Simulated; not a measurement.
K3Sb:
```cif
data_K3Sb
_chemical_formula_sum 'K3 Sb1'
_space_group_name_H-M_alt 'P 1'
_space_group_IT_number 1
_cell_length_a 5.97716
_cell_length_b 5.97716
_cell_length_c 5.97716
_cell_angle_alpha 60.000
_cell_angle_beta 60.000
_cell_angle_gamma 60.000
loop_
_space_group_symop_operation_xyz
  'x, y, z'
loop_
_atom_site_label
_atom_site_type_symbol
_atom_site_fract_x
_atom_site_fract_y
_atom_site_fract_z
_atom_site_occupancy
K1 K 0.50000 0.50000 0.50000 1
K2 K 0.75000 0.75000 0.75000 1
K3 K 0.25000 0.25000 0.25000 1
Sb1 Sb 0.00000 0.00000 0.00000 1
```

This is the r²SCAN-relaxed structure.

Problem. All from the unnamed program at the r²SCAN level (PAW), unless another level is named. Estimate the hole effective mass, band 1 of 3 at the edge.

Solution. 13 along [100], 13 along [110], 5.5 along [111] (mₑ).

Problem. What about the electron effective mass?

Solution. 0.16 mₑ (isotropic).

Problem. Predict the HSE06 gap on the r²SCAN cell.

Solution. 1.36 eV.

Problem. Give the hole effective mass, band 3 of 3 at the edge.

Solution. 0.21 along [100], 0.22 along [110], 0.22 along [111] (mₑ).

Problem. What about the valence-band maximum?

Solution. at Γ.

Space group Fm-3m. The workflow started from a Materials Project entry (that database holds measured and hypothetical structures alike); the Crystallography Open Database files this formula in space group No. 225, but the cells were not matched. Its standing as an ambient phase is unchecked. Symmetry was held in the r²SCAN relaxation; whether a distortion lowers the energy is not shown. Scalar-relativistic: spin–orbit coupling is off unless named, which matters more the heavier the elements.

Potentials: the later of the program's two PAW sets.
